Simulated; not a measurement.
ZnS (wurtzite, P6_3mc), DFT-LDA with PAW potentials, all energies at zero smearing, with the estimated change up to a 700 eV cutoff added, with one set of potentials and settings (totals compare only within such a set). Cell of 4 atoms (2 Zn, 2 S): -8234.882 eV.

| element | reference phase | E (eV/atom) |
|---|---|---|
| Zn | P6_3/mmc, 2 atoms in the cell | -3246.2689 |
| S | Fddd, 32 atoms in the cell | -869.4936 |

Formation energy per atom, worked out: (-8234.882 − 2×(-3246.2689) − 2×(-869.4936))/4 = -0.839 eV/atom (-81 kJ per mol of atoms), at 0 K, without zero-point energy or fitted corrections.

The LDA relaxation kept the symmetry of its start. The references are the lowest solids computed at this level, not always the standard phases.

Potentials: the earlier of the program's two PAW sets. The files were generated under PBE; for other functionals the program regenerates the frozen cores, and for LDA and PBEsol the local potential too.
